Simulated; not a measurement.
# How the vibrations of Ag change with volume

Computed with DFT PBEsol, scalar-relativistic, plane waves, PAW. Cutoff 420 eV, 18×18×10 k-points (Γ-centred), Fermi-Dirac smearing of 0.15 eV. No spin polarisation. Phonons by linear response, acoustic sum rule imposed.

Relaxed structure:
```cif
data_structure
_symmetry_space_group_name_H-M 'P6_3/mmc'
_symmetry_Int_Tables_number 194
_cell_length_a 2.8642
_cell_length_b 2.8642
_cell_length_c 4.7003
_cell_angle_alpha 90.000
_cell_angle_beta 90.000
_cell_angle_gamma 120.000
_cell_volume 33.39
loop_
_atom_site_label
_atom_site_type_symbol
_atom_site_symmetry_multiplicity
_atom_site_Wyckoff_symbol
_atom_site_fract_x
_atom_site_fract_y
_atom_site_fract_z
_atom_site_occupancy
Ag1 Ag 2 c 0.33333 0.66667 0.25000 1
```

In a metal, frequencies depend on the k mesh and the smearing, soft modes most.

Cells at 0.98 and 1.02 times the equilibrium volume were relaxed in shape and atoms as far as symmetry leaves them free; γ = −d ln ν / d ln V, modes matched by rank.

(1) Give the optical frequencies at Γ (cm⁻¹) at the three volumes and the mode Grüneisen parameters.

(2) What pressures hold the two strained cells, and what bulk modulus follows?

Answers

(1)
```tsv
0.98 V	V	1.02 V	γ	degeneracy
74	71	68	2.13	2
186	176	166	2.75	1
```

(2) 2.51 GPa at 0.98 V and -2.21 GPa at 1.02 V, so B = −dP/d ln V ≈ 118 GPa.

This form isn't the element's structure at ambient conditions.

Cost: 6 runs of about 3.6 core-minutes in all, on Intel Xeon 6975P-C (Granite Rapids) (shared hosts).